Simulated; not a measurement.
A scan (energy over volume and axial ratio; atoms clamped) gave these values. Level of theory: PBEsol (plane waves to 420 eV, PAW, scalar-relativistic).

The shear modulus C′ = (C11 − C12)/2 (fit, atoms clamped) is 100 GPa.

Q: Of these crystals, all scanned alike, which one is it?
A. BAs (zinc blende)
B. Ni (fcc, Cu type)
C. hypothetical PbTe (zinc blende)
D. Cu (fcc, Cu type)

A: A, BAs (zinc blende). The others have, for the shear modulus C′ = (C11 − C12)/2: Ni 70 GPa, Cu 33 GPa, PbTe 1 GPa

All were relaxed with their symmetry unable to fall. Cu is run without spin polarisation. PbTe was placed on the zincblende prototype; in this space group it isn't among the measured cells at hand, so it is a hypothetical phase, unless it forms under other conditions; the measured ambient cells at hand have space group No. 225. Relaxed Ni ends ferromagnetic. Spin-orbit coupling is left out. In PbTe, whose gap is small, the smearing reaches across the gap at some points, so its response to shear is sensitive to the k mesh, and small differences along c/a are uncertain.

(A scan under strain: stresses follow from slopes of the energy per volume, elastic moduli from its curvatures.)
